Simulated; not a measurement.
Pt₃Ge₂ (space group Cmcm)

```yaml
crystal:
  lattice:
    - [3.45450, 0.00000, 0.00000]
    - [0.00000, 7.53155, 0.00000]
    - [-1.72459, 0.00000, 6.02143]
  atoms:
    - { symbol: Ge, position: [0.50000, 0.00000, 0.00000] }
    - { symbol: Ge, position: [0.50000, 0.50000, 0.00000] }
    - { symbol: Ge, position: [0.75624, 0.25000, 0.51269] }
    - { symbol: Ge, position: [0.24376, 0.75000, 0.48731] }
    - { symbol: Pt, position: [0.96614, 0.25000, 0.93200] }
    - { symbol: Pt, position: [0.03386, 0.75000, 0.06800] }
    - { symbol: Pt, position: [0.16049, 0.05851, 0.32089] }
    - { symbol: Pt, position: [0.83951, 0.94149, 0.67911] }
    - { symbol: Pt, position: [0.83951, 0.55851, 0.67911] }
    - { symbol: Pt, position: [0.16049, 0.44149, 0.32089] }
```

The slice is a (010) plane (indices of the conventional cell) through the point (0.500, 0.500, 0.000) (fractional), spanned by u = [100] and v = [010] in vectors of this cell: u (3.45 Å) and v (7.53 Å, at 90° to u). It covers one period; positions are fractions (u, v), counted from that point.

Level of theory: LDA (plane waves to 420 eV, PAW, scalar-relativistic). k mesh 14×6×8. Inside the PAW spheres the values are not all-electron values, and peaks at nuclei hang on which shells count as valence. Pt3Ge2 is run without spin polarisation. Pt3Ge2 was relaxed with its symmetry unable to fall. Spin-orbit coupling is left out, though Pt is heavy. The relaxation of Pt3Ge2 began in P2_1/m and ended in this group. This structure of Pt3Ge2 comes from the Materials Project and wasn't matched to a measured cell, so whether it has been observed is unchecked.

Question: Sketch the valence electron density on this plane as a map.

Answer: 
| v \ u | 0.00 | 0.15 | 0.31 | 0.46 | 0.62 | 0.77 | 0.92 |
|---|---|---|---|---|---|---|---|
| 0.86 | -0.5 | -0.5 | -0.2 | 0.1 | -0.1 | -0.4 | -0.5 |
| 0.71 | -0.8 | -0.5 | 0.3 | 0.8 | 0.7 | -0.2 | -0.7 |
| 0.57 | 0.5 | 0.0 | -0.5 | -0.6 | -0.6 | -0.3 | 0.3 |
| 0.43 | 0.5 | 0.0 | -0.5 | -0.6 | -0.6 | -0.3 | 0.3 |
| 0.29 | -0.8 | -0.5 | 0.3 | 0.8 | 0.7 | -0.2 | -0.7 |
| 0.14 | -0.5 | -0.5 | -0.2 | 0.1 | -0.1 | -0.4 | -0.5 |
| 0.00 | 1.8 | 0.5 | -0.5 | -0.8 | -0.7 | -0.1 | 1.4 |

Values: log₁₀ of the valence density in e/Å³. The scale is logarithmic, as a density can span decades between atoms and voids.
